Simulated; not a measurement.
# Electric field gradients in MgAlPO5

The cell is a Materials Project structure (computed, not necessarily an observed phase), atoms as given.

Space group P2_1/c (No. 14); a = 7.1016, b = 10.2921, c = 5.2491 Å, β = 90.34°.

```csv
site,Wyckoff,site symmetry,x,y,z
Mg,4e,1,0.9795,0.8570,0.9079
Al,4e,1,0.6405,0.8296,0.3243
P,4e,1,0.7793,0.0936,0.5871
O13,4e,1,0.7290,0.7899,0.0278
O15,4e,1,0.1165,0.9603,0.1797
O16,4e,1,0.6041,0.3332,0.1712
O17,4e,1,0.7225,0.9832,0.4091
O18,4e,1,0.9103,0.1849,0.4403
```

One atom of each set is listed.

The numbers come from a DFT calculation (r2SCAN, plane waves and PAW, scalar-relativistic, 500 eV cutoff, Γ-centred 3×2×4 k-points, Fermi–Dirac smearing 0.02 eV).

V_zz is the principal component of the electric field gradient with the largest magnitude, η = (V_xx − V_yy)/V_zz and C_Q = eQV_zz/h.

²⁵Mg: I = 5/2, Q = 199.4 mb; ²⁷Al: I = 5/2, Q = 146.6 mb; ¹⁷O: I = 5/2, Q = -25.58 mb. Nuclear quadrupole moments: year-2017 set (Pyykkö).

| site | atoms | first shell | V_zz (10²¹ V/m²) | η | C_Q (MHz) |
| --- | --- | --- | --- | --- | --- |
| Mg | 4 | 5 O at 2.01–2.09 Å | 0.67 | 0.21 | 3.22 |
| Al | 4 | 4 O at 1.73–1.74 Å | 1.57 | 0.32 | 5.58 |
| P | 4 | 4 O at 1.52–1.53 Å | 1.59 | 0.01 | – |
| O13 | 4 | 2 Al at 1.73–1.74 Å, 1 Mg at 2.01 Å; also 1 Mg at 3.06 Å | -3.80 | 0.52 | 2.35 |
| O15 | 4 | 1 P at 1.53 Å, 2 Mg at 2.02–2.05 Å | 8.99 | 0.37 | -5.56 |
| O16 | 4 | 1 P at 1.52 Å, 1 Al at 1.74 Å, angle 146° | 10.38 | 0.09 | -6.42 |
| O17 | 4 | 1 P at 1.52 Å, 1 Al at 1.74 Å, angle 157°; also 1 Mg at 3.16 Å | 10.33 | 0.13 | -6.39 |
| O18 | 4 | 1 P at 1.53 Å, 2 Mg at 2.04–2.09 Å | 8.98 | 0.48 | -5.55 |

At O15 and O18 V_zz points along its shortest bond, to P (within 3°) in each case. At O16 and O17 V_zz points along the shorter of its two bonds, to P (within 8°) in each case. At O13 V_zz stands upright on the plane through its three neighbours (within 2°).

P has no stable isotope with a ground-state quadrupole moment in the table, so no C_Q is given.

The largest force is 0.3 eV/Å, so the atoms aren't at the calculated equilibrium and relaxing them would move these values. With these PAW files V_zz is typically within 2 to 3 % of all-electron values, but misses above 10 % occur on Al.

The run took 3.1 min of wall time (3.1 min of CPU time) and 1.6 GiB at its peak, on 1 thread of Arm Neoverse V1 (aarch64; 8 cores open to the job, memory cap 2.5 GiB, no GPU), a shared host with a load of 0.7 a core.
